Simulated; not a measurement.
BaTiO$_{3}$ (cubic perovskite, Pm-3m) at seven volumes, PBEsol in a plane-wave PAW code, scaled uniformly. One row is withheld.

| V (Å³/atom) | P (GPa) |
|---|---|
| 11.390 | ? |
| 11.765 | 12.81 |
| 12.141 | 5.87 |
| 12.516 | 0.00 |
| 12.892 | -4.99 |
| 13.267 | -9.21 |
| 13.642 | -12.79 |

Question: Fit the shown pressures and predict the withheld one.

Answer: P = (3/2)B₀(x^(7/2) − x^(5/2))[1 + (3/4)(B′ − 4)(x − 1)] with x = (V₀/V)^(2/3). Least squares on the six rows gives V₀ = 12.516 Å³/atom, B₀ = 180 GPa, B′ = 4.49. At V = 11.390, x = 1.0649 and P = 20.98 GPa. The run itself gave 20.99 GPa.

This is a known high-temperature phase of the composition, computed here at zero pressure and temperature. The PBEsol relaxation kept the symmetry of its start; its stability against distortions is not shown here. The run is not spin-polarised. Scalar-relativistic: spin–orbit coupling is off unless named, which matters more the heavier the elements.

Potentials: the earlier of the program's two PAW sets. The files were generated under PBE; for other functionals the program regenerates the frozen cores, and for LDA and PBEsol the local potential too.
